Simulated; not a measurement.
MnSe in space group I-4m2 (No. 119; Mn on 2a, Se on 2c) under volume change, PBEsol (plane waves, PAW), shape and atoms relaxed at each volume.

```
V (Å³/atom)  E − E(relaxed) (meV/atom)  P (GPa)  gap on the k-mesh (eV)
-----------  -------------------------  -------  ----------------------
20.905                            34.4     5.67                    0.70
21.594                            14.6     3.55                    0.82
22.283                             3.5     1.66                    0.94
22.972                             0.0     0.00                    1.05
23.662                             3.2    -1.45                    1.16
24.351                            12.2    -2.72                    1.25
25.040                            26.4    -3.83                    1.34
```

Q: What does a third-order Birch–Murnaghan fit give for V₀, B₀ and B′?

A: V₀ = 22.98 Å³/atom, B₀ = 51.5 GPa, B′ = 3.3.

Q: How does the gap respond to pressure near equilibrium?

A: dE_g/d ln V ≈ 3.5 eV, so dE_g/dP = −(dE_g/d ln V)/B₀ ≈ -68 meV/GPa (for the gap sampled on this mesh).

The workflow started from the zinc-blende entry (No. 216) of the Crystallography Open Database (COD). The antiferromagnetic order lowers the symmetry to I-4m2, so this cell is zinc-blende MnSe with a slight tetragonal distortion, not a separate polymorph. Whether it is the stable phase at ambient conditions was not checked. Symmetry was held in the PBEsol relaxation, as lowered by the spin order; of distortions, only those at the zone centre were tested. Magnetic state: antiferromagnetic, chosen from 3 collinear starts compared on coarse meshes (ties went to the first, and starts can fall back to one state), not a proven ground state. No Hubbard U is applied. Scalar-relativistic: spin–orbit coupling is off unless named, which matters more the heavier the elements.

Potentials: the later of the program's two PAW sets.
